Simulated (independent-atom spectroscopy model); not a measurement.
## Ion backscattering of TaNiGe

Material: TaNiGe, density 12.346 g/cm³ (from a DFT-relaxed cell). Simulated ion backscattering from a thin film (Rutherford cross sections with L'Ecuyer screening, mean atomic weights, no energy loss or resonances); ideal resolution, and atoms about as light as the ion give no peak.

Conditions: 2 MeV ⁴He ions, scattering angle 150°.

```csv
energy (keV),assignment,relative intensity,kinematic factor,cross section (b/sr)
1550,Ni,14.8,0.7750,1.15
1628,Ge,19.3,0.8139,1.51
1841,Ta,100.0,0.9207,7.81
```

Question: How do the shares of the listed intensity compare with the atomic fractions?

Answer: Ta: 74.6 % of the intensity, 33.3 % of the atoms; Ge: 14.4 % of the intensity, 33.3 % of the atoms; Ni: 11.0 % of the intensity, 33.3 % of the atoms. The Rutherford cross section grows roughly as Z².
